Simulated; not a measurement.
ZrRu (CsCl type), relaxed with PBE (plane waves, PAW): a = b = c = 3.2700 Å, α = β = γ = 90.00°.

| Property | Result |
|---|---|
| ΔH_f (eV/atom) | -0.65 |

Q: The same phase is relaxed and computed with r²SCAN in the same code. What are the cell and these values now?

A: a = 3.259 Å, b = 3.259 Å, c = 3.259 Å, α = 90.00°, β = 90.00°, γ = 90.00°.

- ΔH_f (eV/atom): -0.73

Standing as an ambient phase not checked: ZrRu, CsCl type. All cells were relaxed under the symmetry of their starts (and spin orders); stability against distortions was not tested throughout. Rows with no word on spin ran without spin polarisation. Spin–orbit coupling is left out wherever it is not named.

Potentials: the later of the program's two PAW sets.

The program is a plane-wave DFT code.

Formation energies count from the lowest solids of the elements computed at the same level, not from gases.
